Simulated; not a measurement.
Polymorphs of GeSe$_{2}$, each relaxed with PBEsol (plane waves, PAW):

A: P2_1/c
a = 6.529 Å, b = 5.595 Å, c = 7.507 Å, α = γ = 90.00°, β = 91.61°

```tsv
atom	site	symmetry	x	y	z
Ge	4e	1	0.2371	0.0436	0.1491
Se	4e	1	0.1406	0.4274	0.3022
Se	4e	1	0.5873	0.3294	0.0640
```

B: I-42d
a = b = 5.791 Å, c = 9.602 Å, α = β = γ = 90.00°

```tsv
atom	site	symmetry	x	y	z
Ge	4a	-4..	0.0000	0.0000	0.0000
Se	8d	.2.	0.2500	0.2494	0.3750
```

Q: Order them by energy per atom at 0 K (lowest first) at the level PBEsol.

A: B (+0 meV/atom), A (+154 meV/atom)

Q: Give each one's gap.

A: A no gap; B 1.34 eV.

A is a hypothetical cell of the baddeleyite type. It is not the layered phase that GeSe$_{2}$ forms at ambient conditions, which has the same space group P2_1/c and is not among the candidates. B is not the ambient phase either. All cells were relaxed under the symmetry of their starts (and spin orders); stability against distortions was not tested throughout. Spin–orbit coupling is left out wherever it is not named.

Energies hold the estimated change up to a 700 eV cutoff; steps of a few meV lie near the error of the meshes.

Potentials: the later of the program's two PAW sets.
